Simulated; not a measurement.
The relaxed structure here is a generated cell of Mg2Si: the first start was made by placing the elements on the sites of a structure type, and the end was not matched to a known phase here, so it may be hypothetical. Known forms of Mg2Si include space group No. 225.

One stationary structure of Mg₂Si. The numbers are results of PBE (plane waves to 420 eV, PAW, scalar-relativistic), not measurements.

```xyz
6
Lattice="2.1909 1.2649 8.1328 -2.1909 1.2649 8.1328 0.0000 -2.5298 8.1328" Properties=species:S:1:pos:R:3 pbc="T T T"
Mg     0.0000     0.0000     0.1848
Si     0.0000     0.0000    12.0804
Si     0.0000     0.0000     9.5479
Mg     0.0000     0.0000    21.2958
Mg     0.0000     0.0000     2.9820
Mg     0.0000     0.0000    14.9050
```

Task: Determine the symmetry and give the standard cell with its independent sites.

Result: Space group R3m, hexagonal axes (No. 160); a = 4.3817 Å, b = 4.3817 Å, c = 24.3984 Å, α = 90.00°, β = 90.00°, γ = 120.00°

| atom | site | symmetry | x | y | z |
|---|---|---|---|---|---|
| Mg | 3a | 3m | 0.0000 | 0.0000 | 0.9924 |
| Si | 3a | 3m | 0.0000 | 0.0000 | 0.5049 |
| Si | 3a | 3m | 0.0000 | 0.0000 | 0.6087 |
| Mg | 3a | 3m | 0.0000 | 0.0000 | 0.1272 |
| Mg | 3a | 3m | 0.0000 | 0.0000 | 0.8778 |
| Mg | 3a | 3m | 0.0000 | 0.0000 | 0.3891 |

Task: Give the shortest distances between elements (the closest pairs, up to four, under 3.6 Å).

Result: Si–Si 2.53 Å; Mg–Si 2.71 Å; Mg–Mg 2.80 Å.

```json
{
 "volume_per_atom": "22.54 Å³",
 "band_gap": "zero (metallic)",
 "Density of states at the Fermi level": "about 0.33 states/eV/atom (0.05 eV Fermi–Dirac broadening, 12×12×12 k-mesh)"
}
```

No spin polarisation in the result.

The run could not lose the symmetry of its start: the end is stationary, and may be a saddle point rather than a minimum.

It was reached from a disturbed copy of a Fm-3m (No. 225) cell (AFLOW prototype AB2_cF12_225_a_c (C1, as in CaF2)), against which it lies +0.29 eV/atom.
